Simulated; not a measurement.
A run. Input:

Input:
```yaml
crystal:
  lattice:
    - [2.9825089416, 0.0, 0.0]
    - [0.0, 2.9825089416, 0.0]
    - [0.0, 0.0, 2.9825089416]
  atoms:
    - { symbol: Al, position: [0.0, 0.0, 0.0] }
    - { symbol: Ru, position: [0.5, 0.5, 0.5] }
kpoints:
  mp_grid: { grid: [14, 14, 14] }
  band_path:
    path:
      - [[0.0, 0.0, 0.0], [0.0, 0.5, 0.0], [0.5, 0.5, 0.0], [0.0, 0.0, 0.0], [0.5, 0.5, 0.5], [0.0, 0.5, 0.0]]  # Γ-X-M-Γ-R-X
      - [[0.5, 0.5, 0.5], [0.5, 0.5, 0.0]]  # R-M
    npoints: 18
hamiltonian:
  xc: r2scan
  pseudopotentials: { kind: paw }
scf:
  n_extra_bands: 8
  convergence: { dr2_threshold: 0.0000000001 }
  occupations: { method: gaussian, width: 0.1 }
checkpoint: { write: metal.run }
output:
  forces: true
  stress: true
  eigenvalues: true
  cutoff_correction: 700 eV
  dos:
    e_range: [-15.0, 12.0]
    de: 0.05
    nscf_kmesh: { grid: [21, 21, 21] }
    projected: { site_lists: { cell: [Al, Ru] } }
```

Output (shortened):

```
Pseudopotential: Al, paw, valence charge 3
Pseudopotential: Ru, paw, valence charge 16
Functional definition: r2SCAN
Crystal: 2 atoms, lattice volume = 26.530 Å³
Basis set: ecut = 500 eV, 691 PW (Γ), exchange–correlation on 96×96×96 points (64 copies of the dense FFT grid, shifted against one another)
Bands: 18, of which v1, the nominal top of the filled ones, is band 10 counted from 1 (9 counted from 0)
Symmetry: 48 space group operations
Space group: Pm-3m (ITA 221), of the structure as read, at distance tolerance 3.0e-5 Å
k-points: 120 of 2744
SCF iter   1: F=—  HF=-6432.522480 eV  |F-HF|=—  |Δ(HF+E_count)|=         —  Δρ=6.99e-3  dr2=6.15e-3  dr2_τ=2.26e-2  ethr=1.77e-3  ⟨swp⟩=5.1  Hψ=11842  notcnv=0  defer=50
preconditioner: auto → none
SCF iter   2: F=—  HF=-6432.541316 eV  |F-HF|=—  |Δ(HF+E_count)|=   1.88e-2  Δρ=3.95e-3  dr2=2.66e-3  dr2_τ=7.32e-5  ethr=3.23e-5  ⟨swp⟩=2.0  Hψ=4934  notcnv=0  defer=311
SCF iter   3: F=—  HF=-6432.542019 eV  |F-HF|=—  |Δ(HF+E_count)|=   7.03e-4  Δρ=3.98e-3  dr2=5.87e-3  dr2_τ=4.39e-4  ethr=1.40e-5  ⟨swp⟩=2.0  Hψ=2481  notcnv=0  defer=311
SCF iter   4: F=—  HF=-6432.540735 eV  |F-HF|=—  |Δ(HF+E_count)|=   1.28e-3  Δρ=4.55e-4  dr2=2.55e-5  dr2_τ=8.05e-6  ethr=1.40e-5  ⟨swp⟩=2.7  Hψ=2825  notcnv=0  defer=311
SCF iter   5: F=—  HF=-6432.540737 eV  |F-HF|=—  |Δ(HF+E_count)|=   1.78e-6  Δρ=1.64e-4  dr2=6.91e-6  dr2_τ=4.18e-7  ethr=1.34e-7  ⟨swp⟩=2.4  Hψ=2987  notcnv=0  defer=311
SCF iter   6: F=—  HF=-6432.540737 eV  |F-HF|=—  |Δ(HF+E_count)|=   4.61e-7  Δρ=1.91e-5  dr2=3.25e-8  dr2_τ=6.24e-9  ethr=3.64e-8  ⟨swp⟩=2.2  Hψ=2499  notcnv=0  defer=311
SCF iter   7: F=—  HF=-6432.540736 eV  |F-HF|=—  |Δ(HF+E_count)|=   1.44e-6  Δρ=2.61e-6  dr2=1.66e-9  dr2_τ=2.59e-10  ethr=1.71e-10  ⟨swp⟩=2.0  Hψ=2949  notcnv=0  defer=311
SCF iter   8: F=-6432.540736 eV  HF=-6432.540736 eV  |F-HF|=2.00e-11  |Δ(HF+E_count)|=  1.21e-10  Δρ=3.75e-7  dr2=3.39e-11  dr2_τ=1.53e-12  ethr=1.00e-12  ⟨swp⟩=7.3  Hψ=10041  notcnv=0
SCF 1 converged in 8 iterations: F = -6432.540736 eV  dr2 = 3.39e-11
NSCF: frozen V_eff on 110 k-points
NSCF: frozen V_eff on 286 k-points
SCF converged after 8 iterations
Free energy (F): -6432.540736 eV
Harris-Foulkes:  -6432.540736 eV  (|F-HF|=2.00e-11)
Internal energy: -6432.531114 eV  (E = F + TS)
E sigma→0 (E₀):  -6432.535925 eV
Entropy (-TS):   -0.009621 eV (-4.811 meV/atom)
Estimated correction to a cutoff of 700 eV: -0.002598 eV
Fermi energy:    16.143953 eV
--- Per-component energies (eV) ---
  E_band       = -133.269186
  E_kinetic    = 543.680257
  E_local      = -1788.810394  (includes V_loc(G=0)·N_el)
  E_nonlocal   = 353.942361
  E_hartree    = 636.237505
  E_xc         = -223.048484
  E_vxc        = -301.626034  (∫ρ·V_xc dr)
  E_paw        = -3953.257140  (= ΣΔE_a)
  E_vpaw       = -233.555945  (= ΣTr[D̂ρ^β])
  E_aug_tail   = 0.000091  (compensation charges beyond the density's cutoff)
  E_vtau       = 20.625186  (kinetic-family band-sum trace: ∫τ·v_τ [+ j·A + Jᵃ·Aᵃ] dr)
  E_ewald      = -2000.904247
  E_core_change = -0.371064  (= ΣΔE_core)
  E_smearing   = -0.009621  (= −TS)
  E_closure    =  0.000000  (closes the sum)
  Σ components = -6432.540736   (vs F -6432.540736, Δ=0.00e0)
  [band-id]    e_kinetic+e_local+e_nonlocal+2·e_hartree+e_vxc+e_vpaw+e_augmentation_tail+e_vtau = -133.269467   (vs E_band -133.269186, Δ=-2.82e-4)
--- Forces (eV/Å), atoms counted from 1 ---
  atom   1  Al     0.00000000     0.00000000     0.00000000
  atom   2  Ru     0.00000000     0.00000000     0.00000000
  max |Σ_I F_I| component: 0.0 eV/Å
--- Stress (GPa, compression-positive) ---
        0.014590       0.000000       0.000000
        0.000000       0.014590       0.000000
        0.000000       0.000000       0.014590
  P = ⅓ Tr σ = 0.0146 GPa (0.146 kbar)
--- Band table (eV; the first three rows and the last of 120) ---
  k-point 0: bands = ["-57.7663", "-26.9319", "-26.9319", "-26.9319", "5.9380", "12.4162", "12.4162", "16.3144", "16.3144", "16.3144", "22.7114", "22.7114", "22.7114", "27.6507", "27.6507", "32.7967", "36.7707", "36.7707"]
  k-point 1: bands = ["-57.7653", "-26.9438", "-26.9309", "-26.9309", "6.0422", "12.4508", "12.4542", "16.1850", "16.1850", "16.3272", "22.1964", "22.9191", "22.9191", "27.4131", "28.0788", "33.1063", "36.4217", "36.4217"]
  k-point 2: bands = ["-57.7628", "-26.9771", "-26.9280", "-26.9280", "6.3500", "12.5255", "12.5631", "15.8541", "15.8541", "16.3631", "21.1129", "23.4846", "23.4846", "26.7928", "28.8733", "34.0703", "35.4867", "35.4867"]
  k-point 119: bands = ["-57.7122", "-27.1116", "-27.1116", "-27.1116", "11.1796", "11.1796", "11.1796", "17.9833", "17.9833", "19.3986", "20.4968", "20.4968", "20.4968", "25.1971", "25.1971", "25.1971", "29.0476", "43.3390"]
```

Cost: around 20 core-seconds (rough) on shared cores.

The r²SCAN relaxation kept the symmetry of its start; phonons on a q-mesh show no instability. The run is not spin-polarised. Scalar-relativistic: spin–orbit coupling is off unless named, which matters more the heavier the elements.

Potentials: the later of the program's two PAW sets.

The program is a plane-wave DFT code.
